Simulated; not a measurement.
A generator proposed this cell of Zr3TiO8.

```
Zr Ti O
1.0
     3.35430   -3.35430    0.00000
     3.35430    3.35430    0.00000
     0.00000    0.00000    6.11084
Zr Ti O
3 1 8
Direct
  0.00000 0.00000 0.00000
  0.50000 0.50000 0.25000
  0.50000 0.50000 0.75000
  0.00000 0.00000 0.50000
  0.69400 0.30600 0.00000
  0.69400 0.30600 0.50000
  0.19400 0.19400 0.25000
  0.19400 0.19400 0.75000
  0.30600 0.69400 0.00000
  0.30600 0.69400 0.50000
  0.80600 0.80600 0.25000
  0.80600 0.80600 0.75000
```

Level of theory: DFT PBE, scalar-relativistic, plane waves, PAW. Settings: cutoff 420 eV, Γ-centred mesh 4×4×4 on the computed 12-atom cell, Gaussian smearing of 0.10 eV; collinear spin from starting moments 0.0 0.0 0.0 1.0 0.0 0.0 0.0 0.0 0.0 0.0 0.0 0.0 μB.

Formation energies are uncorrected and refer to the elements' standard structures at the same level (O₂ as a molecule).

Q: Estimate its pressure, forces and energy as it stands.

A: The pressure is 24.5 GPa (the mean over three directions, positive in compression), the largest force is 2.96 eV/Å, and the energy is −3.14 eV/atom against the elements. The shortest distance is 2.01 Å.

Q: Is it a good guess?

A: A fair one: relaxing gains about 0.12 eV/atom in 11 ionic steps and ends at −3.266 eV/atom on the finer mesh. The symmetry stays Cmmm (No. 65). The volume per atom grows by 8.6 %, from 11.5 to 12.4 Å³. The shortest distance goes from 2.01 Å (Ti–O and Zr–O) to 1.99 Å (Ti–O). Conventional cell: a = 6.828 Å, b = 6.845 Å, c = 6.391 Å. Zr on a site of symmetry mmm has 6 O at 2.09–2.13 Å and 2 Ti at 3.20 Å; Ti has 6 O at 1.99–2.02 Å and 2 Zr at 3.20 Å; around O on a site of symmetry 2mm lie 3 Zr at 2.09–2.10 Å; 3 more sites not described.

The last run used a 6×6×4 mesh (in the run's order of axes) for its 12-atom cell and Gaussian smearing of 0.02 eV. The relaxation can't lower the symmetry of the start, and the grade says only how near the guess is to its own end. Symmetry constrained the relaxation, so the result can be a saddle point.

Wall-clock times with 12 atoms in the input, where recorded: PBE single point, 47 s; PBE cell relaxation (2 runs), 94 s to 4.3 min each. They ran on one thread of Arm Neoverse V2. Launch command: `dft run input.yaml --threads 1 --pin off --max-ram 2560MiB --backend cpu --events-out ev --progress --plain --runs-dir out`. The times give a sense of scale, and aren't a controlled comparison. The hosts were shared, and the program was a development build.
